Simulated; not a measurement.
The relaxed structure here is a generated cell of AlNi3: the first start was made by placing the elements on the sites of a structure type, and the end was not matched to a known phase here, so it may be hypothetical. Known forms of AlNi3 include space group No. 221.

A relaxed structure of AlNi$_{3}$. The numbers are results of PBEsol (plane waves to 420 eV, PAW, scalar-relativistic), not measurements.

```
CELL_PARAMETERS angstrom
      2.54340    -3.23331     0.00000
      2.54340     3.23331     0.00000
      0.00000     0.00000     2.66488
ATOMIC_POSITIONS crystal
  Al 0.00000 0.00000 0.00000
  Ni 0.50000 0.50000 0.00000
  Ni 0.00000 0.50000 0.50000
  Ni 0.50000 0.00000 0.50000
```

Question: Determine the symmetry and give the standard cell with its independent sites.

Answer: Space group Cmmm (No. 65); a = 5.0868 Å, b = 6.4666 Å, c = 2.6649 Å, α = β = γ = 90.00°

```tsv
atom	site	symmetry	x	y	z
Al	2a	mmm	0.0000	0.0000	0.0000
Ni	2b	mmm	0.0000	0.5000	0.0000
Ni	4f	..2/m	0.2500	0.2500	0.5000
```

This is the AFLOW prototype AB3_oC8_65_a_bf (L1_3, as in CdPt3).

Question: Give the shortest distances between elements (the closest pairs, up to four, under 3.6 Å).

Answer: Ni–Ni 2.45 Å; Al–Ni 2.45 Å; Al–Al 2.66 Å.

- Volume per atom = 10.96 Å³
- Density = 7.69 g/cm³
- Band gap = zero (metallic)
- Magnetic moment = zero (the starting moments vanished)

No spin polarisation in the result: the starting moments vanished. A magnetic state may lie lower.

The run could not lose the symmetry of its start: the end is stationary, and may be a saddle point rather than a minimum.

All atoms sit on sites fixed by symmetry, so only the cell could relax.
